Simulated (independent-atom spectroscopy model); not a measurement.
Calculated for a thin film: kinematic factor at the mean atomic weight, Rutherford cross section in the laboratory frame with L'Ecuyer screening, area = atoms × cross section. Energy loss, isotope splitting and nuclear resonances are left out, resolution is ideal, and atoms about as light as the ion give no peak. Conditions: 1.5 MeV ⁴He ions, scattering angle 160°.

Question: Which composition gives this spectrum?

| energy (keV) | relative intensity |
| --- | --- |
| 556 | 4.6 |
| 1152 | 23.3 |
| 1340 | 100.0 |

In this model the signal per atom, relative to the largest, is 0.0183 for the peak at 556, 0.233 for the peak at 1152, 1.00 for the peak at 1340.

A. Ba₂Co₂O₅
B. Ba₃Co₁₀O₁₇
C. Ba₂Co₂O₃
D. Ba₂CoO₄

Answer: A. Assignments: 556 O, 1152 Co, 1340 Ba. Intensity over signal per atom gives O 4.6/0.0183 ≈ 250, Co 23.3/0.233 ≈ 100, Ba 100.0/1.00 ≈ 100, in the ratio 5 : 2 : 2.
